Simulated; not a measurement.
The relaxed structure here is a generated cell of PbSe: the first start was made by placing the elements on the sites of a structure type, and the end was not matched to a known phase here, so it may be hypothetical. Known forms of PbSe include space group No. 225.

One stationary structure of PbSe. Space group P4₂/mmc (No. 131). Method: PBE (plane waves to 420 eV, PAW, scalar-relativistic).

```cif
data_Pb2Se2
_chemical_formula_sum 'Pb2 Se2'
_space_group_name_H-M_alt 'P 1'
_space_group_IT_number 1
_cell_length_a 4.26960
_cell_length_b 4.26960
_cell_length_c 8.24288
_cell_angle_alpha 90.000
_cell_angle_beta 90.000
_cell_angle_gamma 90.000
loop_
_space_group_symop_operation_xyz
  'x, y, z'
loop_
_atom_site_label
_atom_site_type_symbol
_atom_site_fract_x
_atom_site_fract_y
_atom_site_fract_z
_atom_site_occupancy
Pb1 Pb 0.00000 0.50000 0.00000 1
Pb2 Pb 0.50000 0.00000 0.50000 1
Se1 Se 0.00000 0.00000 0.25000 1
Se2 Se 0.00000 0.00000 0.75000 1
```

| Property | Result |
|---|---|
| Volume per atom | 37.57 Å³ |
| Density | 6.32 g/cm³ |
| Band gap | no gap (metallic) |
| Density of states at the Fermi level | about 0.78 states/eV/atom (0.05 eV Fermi–Dirac broadening, 11×11×6 k-mesh) |
| Shortest distances | Pb–Se 2.97 Å |
| k-mesh | 11×11×6 |

Band energies at high-symmetry points (eV from the Fermi level; labels of this space group; no spin-orbit coupling), from −5 eV up to 3.7 eV:

| point | energies |
|---|---|
| Γ | -2.11 -1.86 -1.86 -0.67 -0.67 0.03 1.71 2.37 2.37 |
| X | -3.11 -2.19 -2.06 -1.50 -1.39 -0.53 1.37 2.89 3.32 |
| M | -3.82 -2.81 -2.81 -0.72 -0.72 -0.61 -0.60 0.36 1.98 |
| Z | -1.64 -1.64 -1.08 -1.08 -1.04 -1.04 2.60 2.60 3.28 3.28 |
| R | -3.54 -3.25 -1.45 -0.68 -0.62 -0.17 -0.04 2.34 2.90 |
| A | -2.92 -2.92 -2.65 -2.65 -0.40 -0.40 -0.20 -0.20 |

No spin polarisation in the result.

The run could not lose the symmetry of its start, so the end can be a saddle point.

All atoms sit on sites fixed by symmetry, so only the cell could relax.
